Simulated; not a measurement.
# KBr3 and its competing phases

Level of theory: DFT PBE, scalar-relativistic, plane waves, PAW. Settings: cutoff 420 eV, Γ-centred meshes spaced at most about 0.3 Å⁻¹ (2π included), Gaussian smearing. No spin polarisation.

Formation energies are uncorrected and refer to the elements' standard structures at the same level. The references include crystalline Br.

Temperature and zero-point effects are left out. Weakly bound directions are ill-defined at this level, which has no dispersion term (KBr3 P4/mmm). The reference form of Br is held partly by dispersion forces, which this level lacks.

The competitors are the elements and 1 reference phase of this chemical system (from databases or known types: KBr), relaxed at the same level; other known phases may be missing.

The candidate was reached from: random cell.

```
CELL_PARAMETERS angstrom
7.71220 0.00000 0.00000
0.00000 7.71220 0.00000
0.00000 0.00000 11.10904
ATOMIC_POSITIONS crystal
K 0.00000 0.00000 0.50000
Br 0.00000 0.00000 0.00000
Br 0.00000 0.00000 0.22991
Br 0.00000 0.00000 0.77009
```

Question: Where does it stand against these competitors?

Answer: Not stable. Its formation energy is -0.635 eV/atom. The lowest competing mixture at this composition is this:

| phase | space group | source | share of atoms | ΔE_f (eV/atom) |
| --- | --- | --- | --- | --- |
| Br | - | element | 0.5000 | 0.000 |
| KBr | Fm-3m (No. 225) | COD | 0.5000 | -1.769 |

The mixture lies at -0.884 eV/atom, and the candidate lies 0.25 eV/atom above it. The candidate matches no cell in the subsets of the Crystallography Open Database and the Materials Project at hand. A phase this far over the hull is unlikely to be made. It holds Br–Br units of three or more atoms (shortest 2.55 Å).
